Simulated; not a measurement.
This cell of CdI2 (CdI2 type) is off equilibrium:

```yaml
crystal:
  lattice:
    - [4.24228, 0.00000, 0.00000]
    - [-2.12114, 3.67393, 0.00000]
    - [0.00000, 0.00000, 6.82527]
  atoms:
    - { symbol: Cd, position: [0.00000, 0.00000, 0.00000] }
    - { symbol: I, position: [0.29469, 0.63838, 0.23827] }
    - { symbol: I, position: [0.66667, 0.33333, 0.74650] }
```

These are PBE-D3(BJ) (plane waves to 420 eV, PAW, scalar-relativistic) values and carry that method's errors. k mesh 7×7×4 (Γ-centred), Fermi-Dirac smearing 0.05 eV. The energy includes the smearing's −TS. Compression counts positive. CdI2 was relaxed with its symmetry unable to fall. Spin-orbit coupling is left out, though I is heavy. The PAW data are the program's earlier set.

Problem. Predict the force on every atom, in eV/Å.

Solution. 
| atom | Fx | Fy | Fz |
|---|---|---|---|
| Cd1 | -0.106 | -0.162 | -0.331 |
| I2 | 0.145 | 0.188 | 0.498 |
| I3 | -0.039 | -0.026 | -0.166 |

Problem. Give the stress tensor in GPa and the pressure.

Solution. 
```
   0.75    -0.11     0.33
  -0.11     1.01     0.42
   0.33     0.42     1.35
```
The pressure, a third of the trace, is 1.04 GPa.

Problem. In it atom 2 sits (-0.104, -0.104, -0.104) Å away from its relaxed site. What is its energy relative to the relaxed cell?

Solution. 40.3 meV/cell.

(For displaced atoms, the force is minus the slope of the energy, and its curvature is a force constant, which sets phonon frequencies.)
